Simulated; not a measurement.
A starting guess for ScPd3C:

```yaml
crystal:
  lattice:
    - [4.06480, 0.00000, 0.00000]
    - [0.00000, 4.06480, 0.00000]
    - [0.00000, 0.00000, 4.06480]
  atoms:
    - { symbol: Sc, position: [0.00000, 0.00000, 0.00000] }
    - { symbol: Pd, position: [0.00000, 0.50000, 0.50000] }
    - { symbol: Pd, position: [0.50000, 0.00000, 0.50000] }
    - { symbol: Pd, position: [0.50000, 0.50000, 0.00000] }
    - { symbol: C, position: [0.50000, 0.50000, 0.50000] }
```

**Question.** What pressure does the unnamed program at the r²SCAN level (PAW) find here?

**Answer.** 18.1 GPa.

**Question.** Cell and atoms are relaxed under the start's symmetry. What changes?

**Answer.** The volume grows by 8.7 % and the energy changes by -61 meV/atom; space group Pm-3m. Structure at the end of this first relaxation, on a coarse k-mesh:
```yaml
crystal:
  lattice:
    - [4.17901, 0.00000, 0.00000]
    - [0.00000, 4.17901, 0.00000]
    - [0.00000, 0.00000, 4.17901]
  atoms:
    - { symbol: Sc, position: [0.00000, 0.00000, 0.00000] }
    - { symbol: Pd, position: [0.00000, 0.50000, 0.50000] }
    - { symbol: Pd, position: [0.50000, 0.00000, 0.50000] }
    - { symbol: Pd, position: [0.50000, 0.50000, 0.00000] }
    - { symbol: C, position: [0.50000, 0.50000, 0.50000] }
```

The start of the workflow was typed in or built on a structure type; neither database checked (COD, Materials Project) lists it. Whether it is the stable phase at ambient conditions was not checked. Symmetry was held in the r²SCAN relaxation; its stability against distortions is not shown here. No spin polarisation was allowed.

Potentials: the later of the program's two PAW sets.
